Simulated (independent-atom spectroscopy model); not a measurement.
**LiCu₂O₂: photoelectron survey**

Material: LiCu₂O₂, density 5.53 g/cm³ (from a DFT-relaxed cell). Simulated survey. Each area is atoms × Dirac-Hartree-Slater cross section × dipole angular factor (unpolarised light) × TPP-2M mean free path, with flat transmission and tabulated elemental binding energies, so there are no chemical shifts. The TPP-2M gap parameter is set to 0, which shortens the paths if the solid is an insulator. Listed are full shells bound by more than 14 eV, with kinetic energy above 150 eV and area above 1 % of the strongest (a doublet is listed only if both partners pass the cuts on binding and kinetic energy, and then whole if its stronger partner passes 1 %); Auger lines and the 2s levels of N, O and F are left out, and shallow levels are bands in real solids.

Conditions: photon energy 1486.7 eV, 60° between source and analyser.

Peaks as binding energy (eV) (assignment, relative intensity): 75.1 (Cu 3p3/2, 19.7), 77.3 (Cu 3p1/2, 10.2), 122.5 (Cu 3s, 11.6), 532.0 (O 1s, 26.8), 932.7 (Cu 2p3/2, 100.0), 952.3 (Cu 2p1/2, 50.3), 1096.7 (Cu 2s, 27.5).

Question: How do the shares of the listed intensity compare with the atomic fractions?

Answer: Cu: 89.1 % of the intensity, 40.0 % of the atoms; O: 10.9 % of the intensity, 40.0 % of the atoms. Subshell cross sections and mean free paths differ from peak to peak. No peak is listed for Li (not excited, outside the range or under the cut).
